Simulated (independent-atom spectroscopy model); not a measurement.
## Ion backscattering of Li₂ZnSi

Material: Li₂ZnSi, density 2.775 g/cm³ (from a cell in the Crystallography Open Database). Calculated for a thin film: kinematic factor at the mean atomic weight, Rutherford cross section in the laboratory frame with L'Ecuyer screening, area = atoms × cross section. Energy loss, isotope splitting and nuclear resonances are left out, resolution is ideal, and atoms about as light as the ion give no peak.

Input settings:

```yaml
task: "rbs"
elements: ["Li", "Zn", "Si"]
counts: [2, 1, 1]
density: 2.775   # g/cm^3
ion: "H"
ion_energy: 0.2   # MeV
scattering_angle: 160   # deg
```

Conditions: 0.2 MeV ¹H ions, scattering angle 160°.

```tsv
energy (keV)	assignment	relative intensity	kinematic factor	cross section (b/sr)
113.4	Li	2.0	0.5671	0.297
174.0	Si	22.1	0.8701	6.68
188.4	Zn	100.0	0.9420	30.3
```
